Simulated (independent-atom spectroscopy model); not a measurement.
Calculated: angle-resolved photoelectron peak ratio of a uniform film on a substrate, with effective attenuation lengths from TPP-2M inelastic mean free paths (nominal band gaps) corrected for elastic scattering by the single-scattering albedo, Dirac-Hartree-Slater cross sections, magic-angle geometry in the dipole approximation. Angles are from the surface normal. Film SnO₂ (6.2 g/cm³) on Al₂O₃ (3.95 g/cm³), photon energy 9251.7 eV, peaks Sn 2p3/2 (film) and Al 1s (substrate).

Attenuation lengths: 6.57 nm for the film peak in the film, 9.10 nm for the substrate peak in the film and 12.7 nm in the substrate.

Question: The model is R = R∞·[1 − exp(−d/(L_f cos θ))]/exp(−d/(L_s cos θ)), with L_f and L_s the lengths of the film and substrate peaks in the film, and R∞ = 2.440 the ratio of the two bulk signals. How thick is the film?

```csv
emission angle (°),film/substrate ratio
0,0.465
10,0.472
20,0.496
30,0.540
40,0.615
45,0.670
50,0.741
55,0.838
```

Answer: d = 1.2 nm. At normal emission 1 − exp(−d/L_f) = 0.167 and exp(−d/L_s) = 0.876, which gives R ≈ 0.465.
